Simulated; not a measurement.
Input:

AlNi$_{3}$:
```yaml
crystal:
  lattice:
    - [3.56679, 0.00000, 0.00000]
    - [0.00000, 3.56679, 0.00000]
    - [0.00000, 0.00000, 3.56679]
  atoms:
    - { symbol: Al, position: [0.00000, 0.00000, 0.00000] }
    - { symbol: Ni, position: [0.00000, 0.50000, 0.50000] }
    - { symbol: Ni, position: [0.50000, 0.00000, 0.50000] }
    - { symbol: Ni, position: [0.50000, 0.50000, 0.00000] }
```

This is the PBE-relaxed structure. The run started spin-polarised and ended ferromagnetic.

Q: All from PBE (plane waves, PAW), unless another level is named. Give the Poisson's ratio.

A: 0.30.

Q: And the elastic constants (relaxed ions, GPa)?

A: C11 = 239, C12 = 152, C44 = 129.

Space group Pm-3m (Cu3Au type). The PBE relaxation kept the symmetry of its start. Spin order of the final state: ferromagnetic, the only order run, not a proven ground state. As this level gives no gap, shear constants depend on the k-mesh and smearing (Fermi–Dirac, 0.1 eV here).

Potentials: the later of the program's two PAW sets.
